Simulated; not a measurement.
Here is the system:

ScPd:
```
CELL_PARAMETERS angstrom
      3.31584     0.00000     0.00000
      0.00000     3.31584     0.00000
      0.00000     0.00000     3.31584
ATOMIC_POSITIONS crystal
  Sc 0.50000 0.50000 0.50000
  Pd 0.00000 0.00000 0.00000
```

This is the PBE-relaxed structure.

Question: All from DFT-PBE with PAW potentials, unless another level is named. Predict the density of states at the Fermi level.

Answer: 0.69 states/eV per atom (mean over ±0.08 eV).

Question: Give the formation energy from the elements (no fitted shifts).

Answer: -893 meV/atom.

Space group Pm-3m (CsCl type). The first step of the workflow began from a Materials Project structure, measured or hypothetical; the Crystallography Open Database files this formula in space group No. 221, but the cells were not matched. Its standing as an ambient phase is unchecked. The cell was relaxed with PBE under the symmetry of its start; whether a distortion lowers the energy is not shown. No spin polarisation was allowed. The references are the lowest solids computed at this level, not always the standard phases. Scalar-relativistic: spin–orbit coupling is off unless named, which matters more the heavier the elements.

Potentials: the later of the program's two PAW sets.
